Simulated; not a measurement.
SrCu$_{2}$As$_{2}$:
```
CELL_PARAMETERS angstrom
     -2.10068     2.10068     5.50600
      2.10068    -2.10068     5.50600
      2.10068     2.10068    -5.50600
ATOMIC_POSITIONS crystal
  Sr 0.00000 0.00000 0.00000
  Cu 0.25000 0.75000 0.50000
  Cu 0.75000 0.25000 0.50000
  As 0.62921 0.62921 0.00000
  As 0.37079 0.37079 0.00000
```

Relaxed with PBE. Special points in fractions of this cell's reciprocal vectors: Γ (0.000, 0.000, 0.000); X (0.000, 0.000, 0.500); P (0.250, 0.250, 0.250); N (0.000, 0.500, 0.000); M (0.500, 0.500, -0.500); S (0.286, 0.714, -0.286); S0 (-0.286, 0.286, 0.286); R (-0.073, 0.073, 0.500); G (0.500, 0.500, -0.073).

Question: List the band energies nearest the Fermi level at these points for the unnamed program at the PBE level (PAW).

Answer: In eV from the Fermi level; about four levels below and three above (degenerate sets whole), none deeper than 8.9 eV; points with the same levels are listed once.

```
k                          below           above
-  -----------------------------  --------------
Γ        -2.70 -2.34 -2.06 -2.06  0.02 0.02 0.61
X        -2.19 -2.11 -2.06 -0.55  2.57 3.17 5.02
P  -2.30 -2.30 -2.07 -2.07 -0.80  3.85 3.93 3.93
N        -2.62 -1.12 -0.82 -0.04  0.08 1.98 2.69
M        -2.08 -2.08 -1.09 -1.04  0.35 0.82 0.82
S        -2.99 -2.22 -1.43 -1.23  0.36 1.02 1.87
R        -2.11 -2.06 -2.02 -0.48  2.71 3.14 5.23
```

Space group I4/mmm. The first step of the workflow began from a Materials Project structure, measured or hypothetical; the Crystallography Open Database copy checked does not list it. Whether it is the stable phase at ambient conditions was not checked. Symmetry was held in the PBE relaxation; whether a distortion lowers the energy is not shown. No spin polarisation was allowed. Spin–orbit coupling is left out wherever it is not named.

Potentials: the later of the program's two PAW sets.
